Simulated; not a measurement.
BaTiO3:
```cif
data_BaO3Ti
_chemical_formula_sum 'Ba1 Ti1 O3'
_space_group_name_H-M_alt 'P 1'
_space_group_IT_number 1
_cell_length_a 4.05303
_cell_length_b 4.05303
_cell_length_c 3.96422
_cell_angle_alpha 90.000
_cell_angle_beta 90.000
_cell_angle_gamma 90.322
loop_
_space_group_symop_operation_xyz
  'x, y, z'
loop_
_atom_site_label
_atom_site_type_symbol
_atom_site_fract_x
_atom_site_fract_y
_atom_site_fract_z
_atom_site_occupancy
Ba1 Ba 0.99503 0.00497 0.00000 1
Ti1 Ti 0.47951 0.52049 0.50000 1
O1 O 0.50935 0.97682 0.50000 1
O2 O 0.02318 0.49065 0.50000 1
O3 O 0.51304 0.48696 0.00000 1
```

Relaxed with r²SCAN.

Question: Decompose the optical modes at the zone centre into irreducible representations, and say which are infrared and Raman allowed.

Answer: Point group mm2: Γ_opt = 4A1 + A2 + 3B1 + 4B2. Infrared: A1, B1, B2. Raman: A1, A2, B1, B2.

Question: Assign frequencies (DFPT, r²SCAN in a plane-wave PAW code; without the LO–TO term).

Answer: B1 75i, B2 168, A1 171, B1 175, B2 279, B2 291, A2 304, A1 307, A1 326, B1 471, B2 483, A1 544 cm⁻¹.

Subscripts of B labels follow the axes of the standard setting.

Space group Amm2. This is a known low-temperature phase of the composition, computed here at zero pressure and temperature. Symmetry was held in the r²SCAN relaxation. At this level the phase is dynamically unstable (imaginary phonons). The run is not spin-polarised. Scalar-relativistic: spin–orbit coupling is off unless named, which matters more the heavier the elements.

Potentials: the earlier of the program's two PAW sets.
